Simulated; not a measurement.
## The Si–C system

Computed with DFT PBE, scalar-relativistic, plane waves, PAW. All cells share a 420 eV cutoff and Γ-centred k meshes spaced at most about 0.3 Å⁻¹ (about 0.25 or finer for metals, 2π included). No spin polarisation.

Formation energies are uncorrected and refer to the elements' standard structures at the same level.

These are static total energies at zero pressure. Weakly bound directions are ill-defined at this level, which has no dispersion term (SiC2 Pm). Kohn–Sham gaps at this level usually fall short of measured ones. The reference form of C is held partly by dispersion forces, which this level lacks.

Database cells and invented structures were relaxed alike (other known phases may be missing); the table has the lowest at each composition. The Crystallography Open Database lists cells of SiC in space groups or compositions that no row was matched to. With those missing, distances from the hull are lower bounds, and a phase on this hull needn't be on the true one. Materials Project cells can be hypothetical. The lowest database cell of Si (-0.001) lies slightly below the reference, and the hull starts from that value.

```csv
phase,lowest structure,reached from,V (Å³/atom),ΔE_f (eV/atom),"above hull (eV/atom, at least)",gap on mesh (eV)
Si6C,Fm-3m (No. 225),Zn6Mo type (Fm-3m),14.2,1.020,1.079,0.00
Si4C,P-6m2 (No. 187),Si and C ordered on hcp sites,14.2,0.364,0.446,0.00
Si3C,Cmcm (No. 63),TmCd3 type (Cmcm),15.3,0.582,0.684,0.00
Si2C,P-3m1 (No. 164),Si and C ordered on diamond sites,13.1,0.251,0.387,0.00
Si3C2,R-3c (No. 167),corundum type (R-3c),11.1,1.068,1.231,0.00
SiC,P6_3mc (No. 186),a Materials Project cell,10.5,-0.204,0.000,2.22
Si3C4,P-43m (No. 215),Ge3As4 type (P-43m),12.3,0.736,0.911,0.00
Si2C3,R-3m (No. 166),"Si and C ordered on fcc sites, changed on relaxing",8.7,0.583,0.746,0.00
SiC2,Pm (No. 6),"a relaxed cell, shaken at random and relaxed again",17.0,0.262,0.398,0.00
SiC3,R-3m (No. 166),"AlF3 type (R-3c), changed on relaxing",9.7,2.112,2.214,0.00
SiC4,P-1 (No. 2),"a relaxed cell, shaken at random and relaxed again",11.4,0.587,0.669,0.35
SiC5,Cm (No. 8),"a relaxed cell, shaken at random and relaxed again",13.8,0.815,0.883,0.00
```

On the hull of the phases computed: SiC.

Si2C in this cell would release 0.39 eV/atom by parting into 33.3 % Si + 66.7 % SiC (shares of atoms). SiC2 in this cell would release 0.40 eV/atom by parting into 33.3 % C + 66.7 % SiC (shares of atoms). Si4C in this cell would release 0.45 eV/atom by parting into 60.0 % Si + 40.0 % SiC (shares of atoms). Some structure types and database cells were kept out of the candidates from the start, so a known form may be missing.
